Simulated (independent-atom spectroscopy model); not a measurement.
Simulated: specular X-ray reflectivity by Parratt recursion with Névot-Croce roughness and Henke factors; no beam divergence or background; θ is the grazing angle of incidence, not 2θ. Photon energy 6930.3 eV (λ = 1.7890 Å).

Q: A film of W lies on SiC (density 3.21 g/cm³, roughness 0.63 nm). What thickness, density and surface roughness give this curve?

(θ (°), log₁₀ R): (0.100, -0.02), (0.150, -0.03), (0.200, -0.04), (0.250, -0.05), (0.300, -0.06), (0.350, -0.08), (0.400, -0.10), (0.450, -0.13), (0.500, -0.18), (0.550, -0.25), (0.600, -0.37), (0.650, -0.57), (0.700, -0.88), (0.750, -1.37), (0.800, -2.20), (0.850, -2.73), (0.900, -2.15), (0.950, -1.95), (1.000, -1.93), (1.050, -2.02), (1.100, -2.20), (1.150, -2.48), (1.200, -2.89), (1.250, -3.56), (1.300, -4.67), (1.350, -3.80), (1.400, -3.41), (1.450, -3.26), (1.500, -3.24), (1.550, -3.31), (1.600, -3.45), (1.650, -3.65), (1.700, -3.92), (1.750, -4.26), (1.800, -4.57), (1.850, -4.67), (1.900, -4.58), (1.950, -4.49), (2.000, -4.46), (2.050, -4.49), (2.100, -4.57), (2.150, -4.70), (2.200, -4.86), (2.250, -5.04), (2.300, -5.22), (2.350, -5.37), (2.400, -5.46), (2.450, -5.52), (2.500, -5.56), (2.550, -5.61), (2.600, -5.68), (2.650, -5.77), (2.700, -5.88), (2.750, -6.01), (2.800, -6.14), (2.850, -6.27), (2.900, -6.38), (2.950, -6.49), (3.000, -6.59), (3.050, -6.68)

A: The curve was made with thickness 8.89 nm, density 16.63 g/cm³ and roughness 0.98 nm. In a fit the fringe spacing fixes the thickness, the fringe contrast, and the critical angle where the film's is the higher one, the density, and the decay at high angle the roughness. Three successive clear minima on this grid, from 0.85° to 1.85°, give λ/(2Δsin θ) ≈ 10 nm without a refraction correction.
